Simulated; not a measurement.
**Which oxides hold their oxygen?**

At an interface, oxygen moves towards the element that binds it most strongly. Formation energy per oxygen atom ranks the binary oxides, and the reference for it cancels in every difference. The reference row is α-quartz SiO2. Reaction per O atom: the row's oxide plus the reference's other element gives the reference oxide plus the row's element.

Where the numbers come from: ΔH_f: PBEsol, 0 K, against the elements in the same set-up, no fitted corrections; the partner's electronegativity: pymatgen's element table.

Not checked to be the ambient phase: Cs2O (R-3m, hR3); BaO2 (I4/mmm, tI6). No claim is made that these are known or stable phases: WO3 (P2₁/c, mP16). Spin–orbit coupling is left out unless named. No other phase of the formula is at hand at the same level beside Cs2O (R-3m, hR3), BaO2 (I4/mmm, tI6). ΔH_f counts from the lowest computed solid of each element, oxygen or nitrogen as a molecular crystal: Ba (Im-3m), Cs (P6_3/mmc, though the metal is body-centred cubic at ambient conditions), O (C2/m, antiferromagnetic), Si (Fd-3m), W (Im-3m).

Working rules: energy per O = ΔH_f × atoms per O; reaction energy = reference − row (positive: the row is not reduced).

Cs2O (R-3m, hR3) has ΔH_f −1.045 eV/atom, atoms per O 3.000, the partner's electronegativity 0.79. That gives energy per O: −1.045 × 3.000 = −3.135 eV; reaction energy: (−4.212) − (−3.135) = −1.08 eV.

α-quartz SiO2, the reference, has ΔH_f −2.808 eV/atom, atoms per O 1.500, the partner's electronegativity 1.90. That gives energy per O: −2.808 × 1.500 = −4.212 eV; reaction energy: (−4.212) − (−4.212) = 0.00 eV.

WO3 (P2₁/c, mP16) has ΔH_f −2.155 eV/atom, atoms per O 1.333, the partner's electronegativity 2.36. By the same steps, energy per O −2.873 eV, reaction energy −1.34 eV.

BaO2 (I4/mmm, tI6) has ΔH_f −1.943 eV/atom, atoms per O 1.500, the partner's electronegativity 0.89. By the same steps, energy per O −2.915 eV, reaction energy −1.30 eV.

Ranking by reaction energy, most stable first: α-quartz SiO2 (0.00 ± 0.065), Cs2O (R-3m, hR3) (−1.08 ± 0.12), BaO2 (I4/mmm, tI6) (−1.30 ± 0.065) ≈ WO3 (P2₁/c, mP16) (−1.34 ± 0.059). The ± follows from allowances picked for this note (ΔH_f 0.04 eV/atom, 0.025 eV on the figure itself), carried to first order and added in quadrature, each row's own inputs moving alone; ≈ joins neighbours closer than their two ± added in quadrature. 0 of the 3 others clearly beat the reference on this figure.

Not reduced by the reference's element: none (the elements of such rows can in turn scavenge oxygen from α-quartz SiO2). Reduced: WO3 (P2₁/c, mP16), Cs2O (R-3m, hR3), BaO2 (I4/mmm, tI6). BaO2 is a peroxide: it can give up half its oxygen and leave BaO, which holds oxygen far more strongly. Its row therefore doesn't show that silicon reduces barium oxide to the metal.

Decision: α-quartz SiO2 comes first by reaction energy. This holds for the figure and assumptions above, and the caveats below decide whether it survives in a device.

Lower oxides of the row's element, ternary and intermetallic products and entropy are ignored and can undo a positive result. Uncorrected formation energies carry the functional's error for the molecule, which cancels in the reaction energy. Phases over 50 meV/atom above the lowest one at hand were not drawn (by r²SCAN where it compared them, else by the largest value; a layered or molecular lowest phase counts only with a dispersion term); other phases could lie lower still. Rows were sampled with a lean to familiar crystals, related or not, whatever their agreement with measurement; tables with many equal figures were not kept. Limits of the draw: ΔH_f under −0.1 eV/atom; for ΔH_f, runs without a dispersion term and no Mn. As a rule kept out of such tables: 4f compounds, open-shell compounds run without a Hubbard term, cells found unstable in the tests at hand, cells close to a higher symmetry, and runs set to a pressure or over 12 % in volume from the crystal's fullest run.
